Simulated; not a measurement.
Task: Write an input for a single-point calculation of PaSi3 with PBEsol (scalar-relativistic), a cutoff of 420 eV (density cutoff 4 times that), a Γ-centred 4×4×4 mesh and Gaussian smearing of 0.05 eV, with collinear spin, starting moments 2.00, 0.00, 0.00, 0.00 μB on the atoms in order. Forces, stress and eigenvalues are wanted, and also Löwdin populations. The structure:
```
CELL_PARAMETERS angstrom
4.4742587096 0.0000000000 0.0000000000
0.0000000000 4.4742587096 0.0000000000
0.0000000000 0.0000000000 4.4742587096
ATOMIC_POSITIONS crystal
Pa 0.0000000000 0.0000000000 0.0000000000
Si 0.0000000000 0.5000000000 0.5000000000
Si 0.5000000000 0.5000000000 0.0000000000
Si 0.5000000000 0.0000000000 0.5000000000
```

Result: 
```yaml
crystal:
  lattice:
    - [4.4742587096, 0.0, 0.0]
    - [0.0, 4.4742587096, 0.0]
    - [0.0, 0.0, 4.4742587096]
  atoms:
    - { symbol: Pa, position: [0.0, 0.0, 0.0], spin: 2.0 }
    - { symbol: Si, position: [0.0, 0.5, 0.5] }
    - { symbol: Si, position: [0.5, 0.5, 0.0] }
    - { symbol: Si, position: [0.5, 0.0, 0.5] }
basis:
  ecutwfc: 420
  ecutrho_ratio: 4
kpoints:
  mp_grid: { grid: [4, 4, 4] }
hamiltonian:
  xc: pbesol
scf:
  occupations: { method: gaussian, width: 0.05 }
output:
  forces: true
  stress: true
  eigenvalues: true
  populations: true
magnetization:
  spin_polarized: true
```

Launched as:
```sh
dft run input.yaml --threads 4 --pin off --max-ram 8192MiB --backend cpu --events-out ev --progress --plain --runs-dir out
```

Run as written, it has 25 valence electrons, 1743 plane waves at Γ, 48 symmetry operations and 10 irreducible k-points; it took 10 SCF iterations in all. 

The structure was built from a prototype; whether the compound forms in it isn't claimed.

Timing: the PBEsol single point behind this (4 atoms in its input) took 2.6 s of wall time on 4 threads (processor not recorded). The program was a development build.
